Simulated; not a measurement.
Polymorphs of TiPbO$_{3}$, each relaxed with plane-wave PAW LDA:

A: P4mm
a = b = 3.855 Å, c = 4.053 Å, α = β = γ = 90.00°

| atom | site | symmetry | x | y | z |
|---|---|---|---|---|---|
| Ti | 1b | 4mm | 0.5000 | 0.5000 | 0.4557 |
| Pb | 1a | 4mm | 0.0000 | 0.0000 | 0.9896 |
| O | 1b | 4mm | 0.5000 | 0.5000 | 0.8942 |
| O | 2c | 2mm. | 0.0000 | 0.5000 | 0.3833 |

B: cubic perovskite (Pm-3m)
a = b = c = 3.8839 Å, α = β = γ = 90.00°

```json
[
 {"atom": "Pb", "site": "1a", "symmetry": "m-3m", "x": "0.0000", "y": "0.0000", "z": "0.0000"},
 {"atom": "Ti", "site": "1b", "symmetry": "m-3m", "x": "0.5000", "y": "0.5000", "z": "0.5000"},
 {"atom": "O", "site": "3c", "symmetry": "4/mm.m", "x": "0.0000", "y": "0.5000", "z": "0.5000"}
]
```

**Question.** Order them by energy per atom at 0 K (lowest first) at the level LDA.

**Answer.** A (+0 meV/atom), B (+13 meV/atom)

**Question.** Give each one's gap.

**Answer.** A 1.56 eV; B 1.51 eV.

Not the usual ambient phase: B. Unstable at this level: B. All cells were relaxed under the symmetry of their starts (and spin orders); stability against distortions was not tested throughout. Rows with no word on spin ran without spin polarisation. Spin–orbit coupling is left out wherever it is not named.

Energies hold the estimated change up to a 700 eV cutoff; steps of a few meV lie near the error of the meshes.

Potentials: the later of the program's two PAW sets.
